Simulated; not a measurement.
What does the program print for the nuclei with this input?

The cell is a diffraction structure from the COD whose atoms were relaxed with PBE, the cell held.

```yaml
crystal:
  lattice:
    - [-5.82475, 5.82475, 2.2564]
    - [5.82475, -5.82475, 2.2564]
    - [5.82475, 5.82475, -2.2564]
  atoms:
    - { symbol: Cd, position: [0.0, 0.0, 0.0] }
    - { symbol: Hg, position: [0.75, 0.25, 0.5] }
    - { symbol: C, position: [0.6156961282, 0.4718879349, 0.3135469778] }
    - { symbol: C, position: [0.5281120651, 0.8416590429, 0.1438081933] }
    - { symbol: C, position: [0.1583409571, 0.3021491504, 0.6864530222] }
    - { symbol: C, position: [0.6978508496, 0.3843038718, 0.8561918067] }
    - { symbol: Se, position: [0.9369661095, 0.7116238061, 0.4869925356] }
    - { symbol: Se, position: [0.2883761939, 0.7753687295, 0.2253423034] }
    - { symbol: Se, position: [0.2246312705, 0.4499735739, 0.5130074644] }
    - { symbol: Se, position: [0.5500264261, 0.0630338905, 0.7746576966] }
    - { symbol: "N", position: [0.410411038, 0.3209049129, 0.2003467059] }
    - { symbol: "N", position: [0.6790950871, 0.8794417931, 0.0895061251] }
    - { symbol: "N", position: [0.1205582069, 0.210064332, 0.7996532941] }
    - { symbol: "N", position: [0.789935668, 0.589588962, 0.9104938749] }
kpoints:
  mp_grid: { grid: [7, 7, 7] }
scf:
  occupations: { method: fermi_dirac, width: 0.02 }
hamiltonian:
  xc: r2scan
  pseudopotentials: { kind: paw }
output:
  forces: true
  stress: true
  populations: true
  efg:
    quadrupole_moments_barn: { Hg: 0.387, "N": 0.02044 }
    contact_densities: true
```

```sh
dft run input.yaml --threads 1 --pin off --max-ram 3072MiB --backend cpu --events-out ev --progress --plain --runs-dir out
```

Of the output, the block on the nuclei alone is shown; the set-up, the SCF iterations, energies, forces and stress are cut. One atom of each set with nearly equal values is shown.

```
--- PAW observables at the nuclei: V_zz in 10²¹ V/m², potentials from the cell's mean, atoms counted from 1 ---
  atom   1  Cd V_zz =    +2.131847   η = 0.0000   by run symmetry: allowed
            electrostatic potential = -7700.538396 V   contact ρ = 1035168.055847 e/Å³
  atom   2  Hg V_zz =    +5.017925   η = 0.0000   by run symmetry: allowed   C_q = +46.9558 MHz
            electrostatic potential = -16783.299255 V   contact ρ = 14122993.063414 e/Å³
  atom   3  C  V_zz =    -3.409787   η = 0.0307   by run symmetry: allowed
            electrostatic potential = -409.800356 V   contact ρ = 867.416878 e/Å³
  atom   7  Se V_zz =   +53.724396   η = 0.6126   by run symmetry: allowed
            electrostatic potential = -4706.130372 V   contact ρ = 262666.803350 e/Å³
  atom  11  N  V_zz =    -3.167625   η = 0.5299   by run symmetry: allowed   C_q = -1.5656 MHz
            electrostatic potential = -510.143889 V   contact ρ = 1412.680941 e/Å³
```

The run took 6.1 min of wall time (6.1 min of CPU time) and 2.1 GiB at its peak, on 1 thread of Arm Neoverse V2 (aarch64; 28 cores open to the job, memory cap 3.0 GiB, no GPU), a shared host with a load of 0.8 a core.

The largest force is 0.9 eV/Å, so the atoms aren't at the calculated equilibrium and relaxing them would move these values. Spin–orbit coupling is left out, which by the program's warning shifts gradients at and beside heavy atoms such as Hg by some per cent, and by up to a factor of two. The database entry as given showed forces above 3 eV/Å or a pressure above 30 GPa, though relaxing it moves no atom far.
